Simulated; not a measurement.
A run. Input:

Input:
```yaml
crystal:
  lattice:
    - [1.3966711921, 0.8063684887, 13.9120258456]
    - [-1.3966711921, 0.8063684887, 13.9120258456]
    - [0.0, -1.6127369775, 13.9120258456]
  atoms:
    - { symbol: Pt, position: [0.860885151, 0.860885151, 0.860885151] }
    - { symbol: Pt, position: [0.5826536211, 0.5826536211, 0.5826536211] }
    - { symbol: Pt, position: [0.3051116101, 0.3051116101, 0.3051116101] }
    - { symbol: Pt, position: [0.6948883899, 0.6948883899, 0.6948883899] }
    - { symbol: Pt, position: [0.4173463789, 0.4173463789, 0.4173463789] }
    - { symbol: Pt, position: [0.139114849, 0.139114849, 0.139114849] }
kpoints:
  mp_grid: { grid: [17, 17, 17] }
basis: { xc_grid: 2 }
hamiltonian:
  xc: pbe
  pseudopotentials: { paw: { folder: ./paw }, kind: paw }
scf:
  occupations: { method: gaussian, width: 0.1 }
relax:
  f_tol: 0.01
  max_steps: 60
  cell: { stress_tol: 0.015 }
output: { eigenvalues: true }
```

Output (shortened):

```
basis.fft_grid_basis auto: the FFT boxes are laid along the combinations [[1, 0, -1], [0, 1, -1], [0, 0, 1]] of the cell's own vectors, 2.793, 2.793 and 14.005 …
Pseudopotential: Pt, paw, valence charge 18
Functional definition: PBE
Crystal: 6 atoms, lattice volume = 94.009 Å³
Basis set: ecut = 420 eV, 1853 PW (Γ), FFT grids on a1−a3, a2−a3, a3, exchange–correlation on 40×40×192 points (8 copies of the dense FFT grid, shifted against one another)
Bands: 65, of which v1, the nominal top of the filled ones, is band 54 counted from 1 (53 counted from 0)
Symmetry: 12 space group operations
Space group: R-3m (ITA 166), of the structure as read, at distance tolerance 4.5e-5 Å
k-points: 489 of 4913
SCF 1 converged in 9 iterations: F = -75148.165533 eV  dr2 = 5.58e-9
relax step   1: F+E_penalty+E_count = -75148.16553277 eV  Δ(F+E_penalty+E_count) = +0.000e0 eV  max|allowed force component| = 4.963e-3 eV/Å  Δτ_max = 0.0000 Å  P = +0.007 GPa  Ω = 94.009 Å³  (9 SCF iters, dr2 threshold 1.00e-7 eV, accepted)
Crystal: 6 atoms, lattice volume = 94.029 Å³
Basis set: ecut = 420 eV, 1847 PW (Γ), FFT grids on a1−a3, a2−a3, a3, exchange–correlation on 40×40×192 points (8 copies of the dense FFT grid, shifted against one another)
SCF 2 converged in 6 iterations: F = -75148.165635 eV  dr2 = 3.17e-10
relax step   2: F+E_penalty+E_count = -75148.16563513 eV  Δ(F+E_penalty+E_count) = -1.024e-4 eV  max|allowed force component| = 7.422e-3 eV/Å  Δτ_max = 0.0005 Å  P = -0.033 GPa  Ω = 94.029 Å³  energy of the carried Pulay correction = -5.797e-6 eV  (6 SCF …
Crystal: 6 atoms, lattice volume = 93.999 Å³
SCF 3 converged in 6 iterations: F = -75148.165652 eV  dr2 = 1.09e-10
relax step   3: F+E_penalty+E_count = -75148.16565229 eV  Δ(F+E_penalty+E_count) = -1.716e-5 eV  max|allowed force component| = 4.203e-3 eV/Å  Δτ_max = 0.0012 Å  P = +0.043 GPa  Ω = 93.999 Å³  energy of the carried Pulay correction = +8.315e-6 eV  (6 SCF …
Crystal: 6 atoms, lattice volume = 94.016 Å³
SCF 4 converged in 6 iterations: F = -75148.165651 eV  dr2 = 7.60e-11
relax step   4: F+E_penalty+E_count = -75148.16565074 eV  Δ(F+E_penalty+E_count) = +1.547e-6 eV  max|allowed force component| = 7.478e-5 eV/Å  Δτ_max = 0.0005 Å  P = +0.000 GPa  Ω = 94.016 Å³  energy of the carried Pulay correction = +4.386e-7 eV  (6 SCF …
Crystal: 6 atoms, lattice volume = 94.016 Å³
SCF 5 converged in 9 iterations: F = -75148.165650 eV  dr2 = 1.37e-16
relax step   5: F+E_penalty+E_count = -75148.16564994 eV  Δ(F+E_penalty+E_count) = +8.097e-7 eV  max|allowed force component| = 7.682e-5 eV/Å  Δτ_max = 0.0000 Å  P = +0.000 GPa  Ω = 94.016 Å³  stress off target by 1.02e-3 GPa  SCF on the basis re-selected at …
SCF converged after 9 iterations
Stability not checked: this state was not tested for a lower state beside it, because too few of the mixer's solves of this state at the end of the SCF gave a …
Free energy (F): -75148.165650 eV
Harris-Foulkes:  -75148.165650 eV  (|F-HF|=0.00e0)
Internal energy: -75148.109007 eV  (E = F + TS)
E sigma→0 (E₀):  -75148.137329 eV
Entropy (-TS):   -0.056643 eV (-9.440 meV/atom)
Fermi energy:    22.231109 eV
--- Per-component energies (eV) ---
  E_band       = -877.069171
  E_kinetic    = 3576.877640
  E_local      = -8859.506846  (includes V_loc(G=0)·N_el)
  E_nonlocal   = 1222.263599
  E_hartree    = 3356.453750
  E_xc         = -1392.396584
  E_vxc        = -1626.200558  (∫ρ·V_xc dr)
  E_paw        = -56902.200733  (= ΣΔE_a)
  E_vpaw       = -1903.417467  (= ΣTr[D̂ρ^β])
  E_aug_tail   = 0.006960  (compensation charges beyond the density's cutoff)
  E_ewald      = -16149.606794
  E_smearing   = -0.056643  (= −TS)
  E_closure    = 0.000000  (closes the sum)
  Σ components = -75148.165650   (vs F -75148.165650, Δ=0.00e0)
--- Forces (eV/Å), atoms counted from 1 ---
  atom   1  Pt     0.00000000     0.00000000     0.00000034
  atom   2  Pt     0.00000000     0.00000000    -0.00002386
  atom   3  Pt     0.00000000     0.00000000    -0.00007682
  atom   4  Pt     0.00000000     0.00000000     0.00007682
  atom   5  Pt     0.00000000     0.00000000     0.00002386
  atom   6  Pt     0.00000000     0.00000000    -0.00000034
  max |Σ_I F_I| component: 1.73e-18 eV/Å
--- Stress (GPa, compression-positive) ---
        0.001015       0.000000       0.000000
        0.000000       0.001015       0.000000
        0.000000       0.000000      -0.000676
  P = ⅓ Tr σ = 0.0005 GPa (0.005 kbar)
--- Band table (eV; the first three rows and the last of 489) ---
  k-point 0: bands = ["-76.2381", "-76.2249", "-76.1869", "-76.1864", "-76.1487", "-76.1384", "-30.5422", "-30.4258", "-30.3911", "-30.2334", "-30.2334", "-30.2331", "-30.2121", "-30.2085", "-30.2085", "-30.1830", "-30.1830", "-30.1762", "-30.1762", …
  k-point 1: bands = ["-76.2373", "-76.2243", "-76.1863", "-76.1858", "-76.1480", "-76.1378", "-30.5383", "-30.4246", "-30.3892", "-30.2442", "-30.2382", "-30.2367", "-30.2244", "-30.2115", "-30.2107", "-30.1918", "-30.1858", "-30.1844", "-30.1790", …
  k-point 2: bands = ["-76.2350", "-76.2226", "-76.1843", "-76.1839", "-76.1459", "-76.1361", "-30.5269", "-30.4217", "-30.3849", "-30.2744", "-30.2645", "-30.2465", "-30.2463", "-30.2307", "-30.2200", "-30.2159", "-30.2037", "-30.1935", "-30.1871", …
  k-point 488: bands = ["-76.2373", "-76.2243", "-76.1861", "-76.1860", "-76.1480", "-76.1378", "-30.5341", "-30.4529", "-30.3195", "-30.3154", "-30.2437", "-30.2367", "-30.2181", "-30.2116", "-30.1920", "-30.1884", "-30.1842", "-30.1805", "-30.1740", …
--- Relaxed structure (4 steps of the walk, 4 accepted, 1 SCFs on fresh bases) ---
  F+E_penalty+E_count = -75148.16564994 eV   max|allowed force component| = 7.682e-5 eV/Å   (the final SCF, on the basis selected at the relaxed cell)
  cell:  # Å, volume = 94.0160 Å³
    - [1.3957319613395498, 0.8058262235792659, 13.931791912804055]
    - [-1.3957319613395498, 0.8058262235792659, 13.931791912804055]
    - [0.0, -1.6116524472085996, 13.931791912801158]
  atoms:
    - { symbol: Pt, position: [0.8608923519238936, 0.8608923519238936, 0.8608923519238937] }
    - { symbol: Pt, position: [0.5826577255857702, 0.5826577255857702, 0.5826577255857703] }
    - { symbol: Pt, position: [0.30511275886584627, 0.30511275886584627, 0.3051127588658463] }
    - { symbol: Pt, position: [0.6948872411341538, 0.6948872411341538, 0.694887241134154] }
    - { symbol: Pt, position: [0.41734227441422983, 0.41734227441422983, 0.4173422744142299] }
    - { symbol: Pt, position: [0.13910764807610632, 0.13910764807610632, 0.13910764807610634] }
```

Cost: roughly 9 core-minutes on shared cores.

The start of the workflow was typed in or built on a structure type; neither database checked (COD, Materials Project) lists it. It is not the phase usual at ambient conditions (space group No. 225). The cell was relaxed with PBE under the symmetry of its start; whether a distortion lowers the energy is not shown. No spin polarisation was allowed. Spin–orbit coupling is left out wherever it is not named.

Potentials: the earlier of the program's two PAW sets.

The program is a plane-wave DFT code.
